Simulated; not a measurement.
A geometry of GaCo away from equilibrium: the start of the relaxation of a generated cell, GaCo built in the AFLOW prototype AB_tP4_129_a_c (B10, as in PbO). Method: PBEsol (plane waves to 420 eV, PAW, scalar-relativistic). Γ-centred k-mesh 10×10×8 on the run's cell (coarser than for final values), Fermi–Dirac smearing 0.05 eV.

```xyz
4
Lattice="3.4158 0.0000 0.0000 0.0000 3.4158 0.0000 0.0000 0.0000 4.3042" Properties=species:S:1:pos:R:3 pbc="T T T"
Ga     1.7079     0.0000     1.0192
Ga     0.0000     1.7079     3.2850
Co     0.0000     0.0000     0.0000
Co     1.7079     1.7079     0.0000
```
Spin-polarised start, with parallel moments on Co.

Give the Cartesian forces on all atoms (eV/Å).


```json
[
 {"atom": "Ga1", "Fx": "0.00", "Fy": "0.00", "Fz": "10.37"},
 {"atom": "Ga2", "Fx": "0.00", "Fy": "0.00", "Fz": "-10.37"},
 {"atom": "Co3", "Fx": "0.00", "Fy": "0.00", "Fz": "0.00"},
 {"atom": "Co4", "Fx": "0.00", "Fy": "0.00", "Fz": "0.00"}
]
```

What is the pressure?

+87.8 GPa, compression positive.

No spin polarisation in the result: the starting moments vanished. A magnetic state may lie lower.

The run could not lose the symmetry of its start; a randomly shaken copy of 4 atoms returns to this structure.
